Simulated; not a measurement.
An input:

Input:
```yaml
crystal:
  lattice:
    - [3.2289540076, 0.0, 0.0]
    - [-1.6144770038, 2.7963561982, 0.0]
    - [0.0, 0.0, 5.1452054424]
  atoms:
    - { symbol: Mg, position: [0.3333333333, 0.6666666667, 0.25] }
    - { symbol: Mg, position: [0.6666666667, 0.3333333333, 0.75] }
kpoints:
  mp_grid: { grid: [15, 15, 8] }
hamiltonian:
  xc: r2scan
  dispersion: d4
  pseudopotentials: { kind: paw }
scf:
  occupations: { method: gaussian, width: 0.1 }
relax:
  f_tol: 0.01
  max_steps: 60
  cell: { stress_tol: 0.008 }
output: { eigenvalues: true }
```

How many symmetry operations and irreducible k-points will the run report?

24 operations, 135 of 1800 k-points.

With a cutoff of 500 eV, how many plane waves at Γ?

1165.

It took about 50 core-seconds (a rough figure) on shared server cores.

Space group P6_3/mmc (hcp (Mg type)). Symmetry was held in the r²SCAN+D4 relaxation. The pairwise dispersion correction was not fitted to metals.

Potentials: the later of the program's two PAW sets.

The program is a plane-wave DFT code.
